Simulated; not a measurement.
GeI2 (CdI2 type, space group No. 164), the unnamed program at the PBE level (PAW). The conduction-band minimum lies at A, with 1 equivalent valley. Second derivatives d²E/dk² of the lowest band at one valley (eV·Å²), along Cartesian directions:

| direction | d²E/dk² |
|---|---|
| [100] | 34.10 |
| [010] | 34.10 |
| [001] | 3.820 |
| [110] | 34.10 |
| [101] | 18.98 |
| [011] | 18.97 |

**Question.** Find the principal effective masses, the density-of-states mass and the conductivity mass.

**Answer.** Off-diagonal terms follow from H_xy = H[110] − (H_xx + H_yy)/2, and m*/mₑ = 7.620 eV·Å² over each eigenvalue: 0.22, 0.22, 2.0. One valley's DOS mass (m₁m₂m₃)^(1/3) = 0.46, conductivity mass 3/(Σ 1/mᵢ) = 0.32 mₑ.

**Question.** What effective density of states Nc follows at 300 K for parabolic valleys?

**Answer.** Nc = 2.509e19 × 1 × (0.46)^(3/2) ≈ 7.8e18 cm⁻³.

Space group P-3m1 (CdI2 type). The workflow started from an entry of the Crystallography Open Database (COD), which files this formula under 2 space groups. Whether it is the stable phase at ambient conditions was not checked. Symmetry was held in the PBE relaxation; whether a distortion lowers the energy is not shown. The volume moved by 24 % from the start of the relaxation. A crystal of weakly bound layers computed without a dispersion correction: the cell and the soft elastic constants depend strongly on that. Spin–orbit coupling is left out wherever it is not named.

Potentials: the later of the program's two PAW sets.

Edges and masses are those of Kohn–Sham bands, whose gap is no quasiparticle gap.
